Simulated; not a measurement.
All numbers below come from DFT PBE, scalar-relativistic, plane waves, PAW. Settings: cutoff 420 eV, Γ-centred meshes spaced at most about 0.3 Å⁻¹, and about 0.25 Å⁻¹ or finer for metals (2π included), Gaussian smearing. No spin polarisation.

All energies are static (0 K, no zero-point motion).

Two relaxed structures of TiBeH2:

1. Space group P4/mmm (No. 123), tetragonal, a = 2.804 Å, c = 3.707 Å. Ti has 2 H at 1.85 Å, 4 H at 1.98 Å, 8 Be at 2.71 Å and 4 Ti at 2.80 Å; Be has 2 H at 1.85 Å, 4 H at 1.98 Å and 8 Ti at 2.71 Å; around H on its first site lie 2 Be at 1.85 Å and 4 Ti at 1.98 Å; H on its second site is surrounded by 2 Ti at 1.85 Å and 4 Be at 1.98 Å.

2. Space group P222_1 (No. 17), orthorhombic, a = 2.792 Å, b = 3.845 Å, c = 5.519 Å. Ti is surrounded by 4 H at 1.90–1.94 Å, 2 H at 2.14 Å, 8 Be at 2.62–2.89 Å and 4 Ti at 2.78–2.79 Å; around Be lie 1 H at 1.53 Å, 2 H at 1.69 Å, 3 H at 2.28–2.32 Å, 8 Ti at 2.62–2.89 Å and 4 Be at 2.76–2.79 Å; H on its first site is surrounded by 1 Be at 1.53 Å, 2 Ti at 1.90 Å and 2 Ti at 2.14 Å; H on its second site has 2 Be at 1.69 Å and 2 Ti at 1.94 Å.

Problem. Which is lower in energy, and by how much?

Solution. Cell 2 is lower, by 27 meV/atom. Cell 1 has space group P4/mmm (No. 123), 7.3 Å³/atom and no gap on its mesh; cell 2 has space group P222_1 (No. 17), 7.4 Å³/atom and no gap. Counting H atoms around Be and Ti (those within 1.25 times the shortest such distance or 1.15 times the sum of covalent radii; a plus sign parts nearer from farther groups; the shortest distance is added where it is long for a bond), cell 1 has Ti 6, Be 6 from 1.9 Å and cell 2 has Ti 4+2, Be 1+2. Origin: cell 1, invented; cell 2, invented, then shaken at random and relaxed again. Shaken at random and relaxed again, cell 1 falls into cell 2, 27 meV/atom lower, so it is a saddle point or a shallow minimum.

For metals, differences of a few meV/atom aren't resolved. With hydrogen, zero-point motion can shift such differences by 10 meV/atom or more. Cells without such a test can be saddle points.
